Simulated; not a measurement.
Values for one crystal, relaxed and computed with an electronic-structure code at the PBEsol level (PAW); other levels are named.

| Quantity | Value |
|---|---|
| Volume per atom | 33.54 Å³ |
| Band gap | 1.20 eV (direct) |
| Formation energy from the elements (no fitted shifts) | -194 meV/atom |
| Bulk modulus (Birch–Murnaghan fit) | 34.2 GPa |
| Mechanical stability | stable (all eigenvalues of C positive) |
| Hole effective mass, band 2 of 3 at the edge | 0.68 along [100], 0.68 along [110], 1.4 along [111] (mₑ) |
| HSE06 gap on the PBEsol cell | 2.49 eV |

Task: Which of these materials gives this?
A. GaAs, zinc blende
B. AgI, zinc blende
C. LiF, zinc blende
D. PbS, zinc blende

Result: B, AgI, zinc blende

Space group F-43m (zinc blende). The PBEsol relaxation kept the symmetry of its start. The run is not spin-polarised. The references are the lowest solids computed at this level, not always the standard phases. Spin–orbit coupling is left out wherever it is not named.

Potentials: the earlier of the program's two PAW sets. The files were generated under PBE; for other functionals the program regenerates the frozen cores, and for LDA and PBEsol the local potential too.
